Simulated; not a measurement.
Input:

Ti2Cu:
```yaml
crystal:
  lattice:
    - [-1.43232, 1.43232, 5.23458]
    - [1.43232, -1.43232, 5.23458]
    - [1.43232, 1.43232, -5.23458]
  atoms:
    - { symbol: Ti, position: [0.66128, 0.66128, 0.00000] }
    - { symbol: Ti, position: [0.33872, 0.33872, 0.00000] }
    - { symbol: Cu, position: [0.00000, 0.00000, 0.00000] }
```

This is the LDA-relaxed structure.

### Question
All from plane-wave PAW LDA, unless another level is named. Predict the formation energy from the elements (no fitted shifts).

### Answer
-11 kJ/mol of atoms.

### Question
Give the density of states at the Fermi level.

### Answer
0.52 states/eV per atom (mean over ±0.08 eV).

Space group I4/mmm (MoSi2 or CaC2 type). The workflow started from a Materials Project entry (that database holds measured and hypothetical structures alike); the Crystallography Open Database copy checked does not list it. Whether it is the stable phase at ambient conditions was not checked. Symmetry was held in the LDA relaxation; its stability against distortions is not shown here. No spin polarisation was allowed. The references are the lowest solids computed at this level, not always the standard phases.

Potentials: the later of the program's two PAW sets.
